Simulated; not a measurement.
With the unnamed program at the PBEsol level (PAW), Ta₂SiN in the hexagonal phase (P6_3/mmc; Si on 2d, Ta on 4f, N on 2a) relaxes to a = 3.192 Å, c = 12.080 Å. Si has 6 nearest neighbours from 2.63 Å (trigonal prismatic); N has 6 nearest neighbours from 2.17 Å (octahedral). Against the elements it lies at -0.71 eV/atom, with no fitted shifts.

Electronic character: metallic (no gap).

The relaxed-ion elastic constants in GPa are C11 = 292, C12 = 199, C13 = 214, C33 = 362, C44 = 185. The elastic constants imply a Debye temperature near 372 K.

The start of the workflow was typed in or built on a structure type; neither database checked (COD, Materials Project) lists it. Whether it is the stable phase at ambient conditions was not checked. Symmetry was held in the PBEsol relaxation; whether a distortion lowers the energy is not shown. No spin polarisation was allowed. As this level gives no gap, shear constants depend on the k-mesh and smearing (Fermi–Dirac, 0.1 eV here). On the denser mesh and wider smearing of the elastic run this cell carries a stress of 0.4 GPa. The references are the lowest solids computed at this level, not always the standard phases (solids in place of the gases). Scalar-relativistic: spin–orbit coupling is off unless named, which matters more the heavier the elements.

Potentials: the earlier of the program's two PAW sets. The files were generated under PBE; for other functionals the program regenerates the frozen cores, and for LDA and PBEsol the local potential too.
